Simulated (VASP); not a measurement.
System: GdAlO$_{3}$, 5 atoms in the cell.

The calculation used PBE+U, plane waves, standard recommended PAW potentials, 4f in the valence in VASP 6.6.1.

Cutoff 520 eV; potentials Gd Al O; PREC = Accurate; k-mesh 2×2×2 Γ-centred; Fermi–Dirac smearing of 0.15 eV; starting moments Gd1 7 μB; no spin–orbit coupling; U(eff) = 6 eV on Gd f (Dudarev, sphere projectors).

```xyz
5
Lattice="3.8096 -0.0180 0.0162 -0.0180 3.7493 -0.0250 0.0162 -0.0250 3.7491" Properties=species:S:1:pos:R:3:forces:R:3 pbc="T T T" pressure_GPa=-0.16
Gd    3.5813    1.7718    4.1339    0.3130   -0.3075    0.0420
Al    1.6116   -0.1320    2.2336    1.5474    0.5484    0.4709
O     3.6664   -0.0201    2.2252   -3.5471   -0.4333    0.1572
O     1.5650    1.7627    2.2388    0.8723    0.4493    0.0612
O     1.5979   -0.1252    4.1395    0.8143   -0.2569   -0.7313
```

Forces are in eV/Å.

```
Largest force        : 3.577 eV/Å on O3
Free energy TOTEN    : -45.3471 eV
Energy (σ→0)         : -45.3470 eV
Smearing term TS     : 0.0 meV/atom
Net moment           : 7.00 μB
Gap on the mesh      : 2.45 eV
Valence electrons    : 39
Irreducible k-points : 8
```

VASP prints the stress at a fixed plane-wave basis, so it holds the Pulay stress of this cutoff.

The k-mesh is coarse, so these values belong to this mesh and can lie far from the converged ones. A gap read on the mesh is an upper bound of this method's gap, since the mesh can miss a band edge. The cell is a model and need not be the structure known for this compound. Spin–orbit coupling is left out; with heavy elements it can shift the gap and split levels by tenths of an eV. With an open f shell the self-consistent state may not be the lowest one. Semilocal functionals give gaps that mostly lie well below measured ones.

Timing: the VASP run behind this (5 atoms in its input) took 45 s of wall time on one MPI rank (processor not recorded). Command: `vasp_std`. The host was shared, so the time is rough.
